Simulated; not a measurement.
CsCl:
```yaml
crystal:
  lattice:
    - [0.00000, 3.50312, 3.50312]
    - [3.50312, 0.00000, 3.50312]
    - [3.50312, 3.50312, 0.00000]
  atoms:
    - { symbol: Cs, position: [0.00000, 0.00000, 0.00000] }
    - { symbol: Cl, position: [0.50000, 0.50000, 0.50000] }
```

Relaxed with r²SCAN. Special points in fractions of this cell's reciprocal vectors: Γ (0.000, 0.000, 0.000); X (0.500, 0.000, 0.500); U (0.625, 0.250, 0.625); K (0.375, 0.375, 0.750); L (0.500, 0.500, 0.500); W (0.500, 0.250, 0.750).

### Question
List the band energies nearest the valence-band maximum at these points for plane-wave PAW r²SCAN with spin–orbit coupling.

### Answer
In eV from the valence-band maximum; about four levels below and three above (degenerate sets whole), none deeper than 8.9 eV; points with the same levels are listed once.

```csv
k,below,above
Γ,-0.04 -0.04 -0.04 -0.04,5.41 5.41 7.49 7.49 7.49 7.49
X,-0.07 -0.07 0.00 0.00,5.84 5.84 8.04 8.04
U,-0.21 -0.21 -0.09 -0.09,6.55 6.55 8.29 8.29
L,-0.46 -0.46 -0.40 -0.40,7.35 7.35 8.12 8.12
W,-0.11 -0.11 -0.07 -0.07,7.22 7.22 7.24 7.24
```

Space group Fm-3m (rock salt). The workflow started from a Materials Project entry (that database holds measured and hypothetical structures alike); the Crystallography Open Database files this formula in space group No. 225, but the cells were not matched. It is not the phase usual at ambient conditions (space group No. 221). The r²SCAN relaxation kept the symmetry of its start; its stability against distortions is not shown here.

Potentials: the earlier of the program's two PAW sets.
